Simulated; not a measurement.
The relaxed structure here is a generated cell of Zn: the first start was made by a random draw of sites in a space group, and the end was not matched to a known phase here, so it may be hypothetical. Known forms of Zn include space group No. 194.

The end point of a relaxation of Zn. All values below come from r2SCAN (plane waves to 500 eV, PAW, scalar-relativistic).

```
CELL_PARAMETERS angstrom
      2.52551     0.00000     0.00000
     -1.26275     2.18715     0.00000
      0.00000     0.00000     3.05884
ATOMIC_POSITIONS crystal
  Zn 0.00000 0.00000 0.50000
```

Task: Find the space group and the Wyckoff positions (tolerance 0.01 Å).

Result: Space group P6/mmm (No. 191); a = b = 2.526 Å, c = 3.059 Å, α = β = 90.00°, γ = 120.00°

```json
[
 {"atom": "Zn", "site": "1b", "symmetry": "6/mmm", "x": "0.0000", "y": "0.0000", "z": "0.5000"}
]
```

Task: Give the shortest distances between elements (the closest pairs, up to four, under 3.6 Å).

Result: Zn–Zn 2.53 Å.

The volume per atom comes out as 16.90 Å³. The band gap is zero (metallic). The density of states at the Fermi level comes out as about 0.25 states/eV/atom (0.05 eV Fermi–Dirac broadening, 21×21×15 k-mesh).

No spin polarisation in the result.

The run could not lose the symmetry of its start, so the end can be a saddle point.
